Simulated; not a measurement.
HgTe:
```
HgTe
1.0
    4.74021     0.00000     0.00000
   -2.37010     4.10514     0.00000
    0.00000     0.00000    10.40288
Hg Te
3 3
Direct
  0.68470   0.68470   0.00000
  0.31530   0.00000   0.66667
  0.00000   0.31530   0.33333
  0.51165   0.51165   0.50000
  0.48835   0.00000   0.16667
  0.00000   0.48835   0.83333
```

Relaxed with PBE. Special points in fractions of this cell's reciprocal vectors: Γ (0.000, 0.000, 0.000); M (0.500, 0.000, 0.000); K (0.333, 0.333, 0.000); A (0.000, 0.000, 0.500); L (0.500, 0.000, 0.500); H (0.333, 0.333, 0.500).

Q: List the band energies nearest the valence-band maximum at these points for the unnamed program at the PBE with spin–orbit coupling level (PAW).

A: In eV from the valence-band maximum; about four levels below and three above (degenerate sets whole), none deeper than 8.9 eV; points with the same levels are listed once.

```json
[
 {"k": "Γ", "below": "-0.19 -0.19 -0.05 -0.05", "above": "0.58 0.58 2.05 2.05"},
 {"k": "M", "below": "-1.11 -1.11 -0.84 -0.84", "above": "0.79 0.79 1.52 1.52"},
 {"k": "K", "below": "-1.08 -1.08 -0.94 -0.86", "above": "0.87 0.87 1.39"},
 {"k": "A", "below": "-0.13 -0.13 -0.04 -0.04", "above": "1.37 1.37 1.39 1.39"},
 {"k": "L", "below": "-1.10 -1.10 -0.71 -0.71", "above": "0.97 0.97 1.56 1.56"},
 {"k": "H", "below": "-1.93 -1.93 -0.90 -0.90", "above": "1.70 1.70 2.05 2.05"}
]
```

Space group P3_221. The first step of the workflow began from a Materials Project structure, measured or hypothetical; the Crystallography Open Database copy checked does not list it. It is not the phase usual at ambient conditions (space group No. 216). Symmetry was held in the PBE relaxation; of distortions, only those at the zone centre were tested.

Potentials: the later of the program's two PAW sets.
